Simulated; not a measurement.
**Stress against strain in Sr**

```yaml
crystal:
  lattice:
    - [4.31000, 0.00000, 0.00000]
    - [-2.15500, 3.73257, 0.00000]
    - [0.00000, 0.00000, 7.05000]
  atoms:
    - { symbol: Sr, position: [0.33333, 0.66667, 0.25000] }
    - { symbol: Sr, position: [0.66667, 0.33333, 0.75000] }
```

Atoms are numbered in the order listed.

The cell is COD entry 1540836, as deposited and not checked against the literature; nothing was relaxed.

These are results of an electronic-structure code, DFT, LDA, all-electron LAPW, scalar-relativistic, not measurements.

The runs use a Γ-centred 10×10×5 k mesh, Fermi–Dirac smearing of 0.08 eV, basis error target 1 meV/atom, no spin polarisation.

The strain is applied along the Cartesian axes of the cell as listed (the other components stay zero). Fractional coordinates are held (clamped ions).

σ is the change of stress from the unstrained cell, whose pressure is -1.55 GPa (positive in compression); in σ tension is positive, so slopes are stress–strain coefficients at that pressure. In a metal the k mesh adds noise.

Only quantities that a quadratic follows smoothly over the whole series are listed; rougher ones are left out.

```
εxx = εyy  σzz (GPa)  σxx (GPa)
  -0.0200      -0.10      -0.47
  -0.0100      -0.05      -0.22
   0.0000       0.00       0.00
   0.0200       0.11       0.38
```

(1) Fit the series and read off the stiffness at zero strain.

(2) One run, at εxx = εyy = 0.0100, is withheld. Predict its row.

Results:

(1) Least-squares fits y = p0 + p1 x + p2 x² to the rows give σzz (GPa): p1 = 5.24, p2 = 11; σxx (GPa): p1 = 21.2, p2 = -120. So C13 + C23 = 5 GPa and C11 + C12 = 21 GPa, for these axes.

(2) The fits give 0.05, 0.20; the run gave 0.05, 0.20.

Timing: 5 timed runs behind this (inputs of 2 atoms) needed 5.1 to 9.8 s of wall time each (median 7.6 s), on one thread of Arm Neoverse V2. Launch command: `dft run input.yaml --threads 1 --pin off --max-ram 3072MiB --backend cpu --events-out ev --progress --plain --runs-dir out`. The hosts were shared, so the times are rough. The program was a development build.
